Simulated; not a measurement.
LaCrGe3:
```yaml
crystal:
  lattice:
    - [6.17839, 0.00000, 0.00000]
    - [-3.08920, 5.35065, 0.00000]
    - [0.00000, 0.00000, 5.97906]
  atoms:
    - { symbol: La, position: [0.33333, 0.66667, 0.75000] }
    - { symbol: La, position: [0.66667, 0.33333, 0.25000] }
    - { symbol: Cr, position: [0.00000, 0.00000, 0.00000] }
    - { symbol: Cr, position: [0.00000, 0.00000, 0.50000] }
    - { symbol: Ge, position: [0.19477, 0.38954, 0.25000] }
    - { symbol: Ge, position: [0.80523, 0.19477, 0.75000] }
    - { symbol: Ge, position: [0.61046, 0.80523, 0.25000] }
    - { symbol: Ge, position: [0.80523, 0.61046, 0.75000] }
    - { symbol: Ge, position: [0.19477, 0.80523, 0.25000] }
    - { symbol: Ge, position: [0.38954, 0.19477, 0.75000] }
```
The run is spin-polarised; directions of the spins, atom by atom: 0 0 ↑ ↑ 0 0 0 0 0 0.

Relaxed with r²SCAN. Special points in fractions of this cell's reciprocal vectors: Γ (0.000, 0.000, 0.000); M (0.500, 0.000, 0.000); K (0.333, 0.333, 0.000); A (0.000, 0.000, 0.500); L (0.500, 0.000, 0.500); H (0.333, 0.333, 0.500).

Task: List the band energies nearest the Fermi level at these points for plane-wave PAW r²SCAN.

Result: In eV from the Fermi level; about four levels below and three above (degenerate sets whole), none deeper than 8.9 eV; points with the same levels are listed once.

```
k                            below                          above
---  -----------------------------  -----------------------------
Γ ↑        -1.22 -1.22 -0.17 -0.09            0.23 0.23 1.02 1.02
M ↑        -1.44 -1.29 -1.21 -0.13                 0.69 0.82 1.01
K ↑  -1.23 -1.23 -1.09 -1.09 -0.13            0.47 0.47 0.84 0.84
A ↑        -0.98 -0.98 -0.98 -0.98            1.65 1.65 1.65 1.65
L ↑        -1.75 -1.75 -1.31 -1.31            0.09 0.09 0.93 0.93
H ↑        -1.60 -1.60 -1.15 -1.15            0.17 0.17 0.20 0.20
Γ ↓  -2.01 -2.01 -1.80 -1.80 -0.26                 0.39 0.86 0.86
M ↓        -1.49 -1.08 -0.93 -0.63                 1.02 1.16 1.33
K ↓  -0.91 -0.91 -0.55 -0.09 -0.09                 0.79 0.79 1.62
A ↓        -0.52 -0.52 -0.52 -0.52  1.42 1.42 1.52 1.52 1.52 1.52
L ↓        -1.66 -1.66 -1.09 -1.09            0.11 0.11 0.29 0.29
H ↓        -1.66 -1.66 -1.18 -1.18            0.21 0.21 0.24 0.24
```

Space group P6_3/mmc. The workflow started from an entry of the Crystallography Open Database (COD, 295 K). Whether it is the stable phase at ambient conditions was not checked. Symmetry was held in the r²SCAN relaxation; whether a distortion lowers the energy is not shown. The final state is ferromagnetic, chosen from 2 collinear starts compared on coarse meshes (ties went to the first, and starts can fall back to one state), not a proven ground state. The program gave a warning on the electronic state, which may not be the lowest. Scalar-relativistic: spin–orbit coupling is off unless named, which matters more the heavier the elements.

Potentials: the later of the program's two PAW sets.
